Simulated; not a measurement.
# Stress against strain in TiPd$_{3}$

```
CELL_PARAMETERS angstrom
3.82000 0.00000 0.00000
0.00000 3.82000 0.00000
0.00000 0.00000 3.82000
ATOMIC_POSITIONS crystal
Ti 0.00000 0.00000 0.00000
Pd 0.00000 0.50000 0.50000
Pd 0.50000 0.00000 0.50000
Pd 0.50000 0.50000 0.00000
```

Atoms are numbered in the order listed.

The cell is COD entry 1522883, as deposited and not checked against the literature; nothing was relaxed.

Spin polarisation is left out, and whether a magnetic state lies lower isn't shown here.

The calculation used DFT, LDA, all-electron LAPW, scalar-relativistic.

Settings: a Γ-centred 11×11×11 k mesh, Fermi–Dirac smearing of 0.05 eV, basis error target 1 meV/atom, no spin polarisation.

The strain is applied along the Cartesian axes of the cell as listed (the other components stay zero). Fractional coordinates are held (clamped ions).

σ is the change of stress from the unstrained cell, whose pressure is 2.35 GPa (positive in compression); in σ tension is positive, so slopes are stress–strain coefficients at that pressure. In a metal the k mesh adds noise.

Only quantities that a quadratic follows smoothly over the whole series are listed; rougher ones are left out.

```tsv
εxx = εyy	σzz (GPa)	σxx (GPa)
-0.0200	-8.17	-11.96
-0.0100	-3.89	-5.64
0.0000	0.00	0.00
0.0200	6.72	9.47
```

**Question.** Fit the series and read off the stiffness at zero strain.

**Answer.** Least-squares fits y = p0 + p1 x + p2 x² to the rows give σzz (GPa): p1 = 372, p2 = -1800; σxx (GPa): p1 = 536, p2 = -3100. So 2 C12 = 372 GPa and C11 + C12 = 536 GPa.

**Question.** One run, at εxx = εyy = 0.0100, is withheld. Predict its row.

**Answer.** The fits give 3.54, 5.05; the run gave 3.53, 5.02.

Cost: 5 timed runs behind this (inputs of 4 atoms) needed 3.3 to 3.5 min of wall time each (median 3.4 min), on one thread of Arm Neoverse V1 or Intel Xeon Platinum 8175M (Skylake/Cascade Lake). Launch command: `dft run input.yaml --threads 1 --pin off --max-ram 4096MiB --backend cpu --events-out ev --progress --plain --runs-dir out`. The hosts were shared with other jobs. The program was a development build.
